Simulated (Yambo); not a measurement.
Yambo input for a free-standing WS$_{2}$ bilayer (symmetry P-3m1, slab cell 28.2 Å high) (a = 3.1564 Å, b = 3.1564 Å, c = 28.2000 Å, α = 90.00°, β = 90.00°, γ = 120.00°), on PBE (pw.x of Quantum ESPRESSO, ONCV potentials, scalar-relativistic) wavefunctions on a 18×18×1 mesh:

```
rim_cut
optics
chi
dipoles
kernel
RandQpts= 1000000
RandGvec= 2 Ry
CUTGeo= "slab z"
FFTGvecs= 30 Ry
Chimod= "HARTREE"
NGsBlkXd= 2 Ry
% QpntsRXd
 1 | 1 |
%
% BndsRnXd
 3 | 71 |
%
GrFnTpXd= "R"
% EnRngeXd
 0.0 | 20.0 | eV
%
% DmRngeXd
 0.2 | 0.2 | eV
%
CGrdSpXd= 50
ETStpsXd= 161
% LongDrXd
 1.0 | 0.0 | 0.0 |
%
```

First lines of the file o-*.alpha_q1_inv_rpa_dyson:

```
Polarizability  ( -<<X>> ) @ Q(1):   1.00000000     0.00000000     0.00000000    [q->0 direction]
#
# Polarizability units: length
#
# [ X ] Hartree size     :  103
# [GEN] GF Energies     : Perdew, Burke & Ernzerhof(X)+Perdew, Burke & Ernzerhof(C)
# [GEN] Green`s Function     : Retarded
#
# [GEN] Gauge     : Length
# [GEN] [r,Vnl] included     : yes
#
#    E[1] [eV]     Im(alpha)     Re(alpha)     Im(alpha_o)     Re(alpha_o)
#
     0.000000     0.358770E-7     23.56900     -0.20347E-16     24.72717
     0.125000     0.090226     23.59661     0.096328     24.75663
     0.250000     0.182479     23.68001     0.194875     24.84563
     0.375000     0.278930     23.82101     0.298025     24.99617
     0.500000     0.382066     24.02278     0.408511     25.21169
     0.625000     0.494911     24.29001     0.529668     25.49737
     0.750000     0.621348     24.62935     0.665796     25.86049
     0.875000     0.766631     25.04988     0.822727     26.31104
     1.000000     0.938230     25.56395     1.008791     26.86265
     1.125000     1.147373     26.18841     1.236541     27.53396
     1.250000     1.412014     26.94644     1.526114     28.35065
     1.375000     1.763102     27.86987     1.912295     29.34813
     1.500000     2.258943     29.00041     2.460716     30.57288
     1.625000     3.018841     30.37719     3.305771     32.06860
     1.750000     4.269800     31.94296     4.703431     33.77140
     1.875000     6.113484     33.33578     6.773672     35.27794
     2.000000     8.255382     34.54096     9.209395     36.55845
     2.125000     11.15758     35.46080     12.50707     37.44238
     2.250000     13.95068     35.14551     15.58641     36.94481
     2.375000     15.76925     35.43737     17.71912     37.25436
     2.500000     19.43685     36.89247     22.25894     38.54441
     2.625000     25.34638     35.91512     29.04728     36.32640
     2.750000     30.07146     31.57380     33.30597     30.21694
     2.875000     31.64781     26.45780     33.50297     24.38870
     3.000000     31.77191     23.06794     32.68129     21.07928
     3.125000     32.41491     20.27197     32.68822     18.30539
     3.250000     33.12538     16.92194     32.56677     14.95136
     3.375000     32.53723     12.63369     30.92292     11.24855
     3.500000     29.78894     9.702955     27.79180     9.406741
     3.625000     27.48506     8.972678     25.60407     9.530420
     3.750000     26.28397     8.953189     24.71165     10.11254
```
(The file goes on to the top of the energy range; α is in bohr.) Convergence of the RPA response with its 18×18×1 mesh was not tested.

Spin-orbit coupling is not included.

Geometry relaxed with PBE+D3(BJ).
